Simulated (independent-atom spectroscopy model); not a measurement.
## Ion backscattering of Mg₄Se₃S

Material: Mg₄Se₃S, density 2.918 g/cm³ (from a DFT-relaxed cell). Calculated for a thin film: kinematic factor at the mean atomic weight, Rutherford cross section in the laboratory frame with L'Ecuyer screening, area = atoms × cross section. Energy loss, isotope splitting and nuclear resonances are left out, resolution is ideal, and atoms about as light as the ion give no peak.

Input settings:

```yaml
task: "rbs"
elements: ["Mg", "Se", "S"]
counts: [4, 3, 1]
density: 2.918   # g/cm^3
ion: "Li"
ion_energy: 3.0   # MeV
scattering_angle: 170   # deg
```

Conditions: 3 MeV ⁷Li ions, scattering angle 170°.

| energy (keV) | assignment | relative intensity | kinematic factor | cross section (b/sr) |
| --- | --- | --- | --- | --- |
| 922 | Mg | 14.3 | 0.3074 | 0.159 |
| 1241 | S | 6.8 | 0.4135 | 0.305 |
| 2106 | Se | 100.0 | 0.7021 | 1.49 |
